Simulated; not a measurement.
SnO2 (rutile, space group No. 136) at seven volumes, DFT-PBE with PAW potentials, shape and atoms relaxed at each. One row is withheld.

| V (Å³/atom) | P (GPa) |
|---|---|
| 11.445 | 20.32 |
| 11.823 | 12.26 |
| 12.200 | ? |
| 12.577 | 0.00 |
| 12.955 | -4.54 |
| 13.332 | -8.18 |
| 13.709 | -11.02 |

**Question.** Fit the shown pressures and predict the withheld one.

**Answer.** P = (3/2)B₀(x^(7/2) − x^(5/2))[1 + (3/4)(B′ − 4)(x − 1)] with x = (V₀/V)^(2/3). Least squares on the six rows gives V₀ = 12.577 Å³/atom, B₀ = 165 GPa, B′ = 5.75. At V = 12.200, x = 1.0205 and P = 5.48 GPa. The run itself gave 5.55 GPa.

Space group P4_2/mnm (rutile). The PBE relaxation kept the symmetry of its start. Scalar-relativistic: spin–orbit coupling is off unless named, which matters more the heavier the elements.

Potentials: the later of the program's two PAW sets.
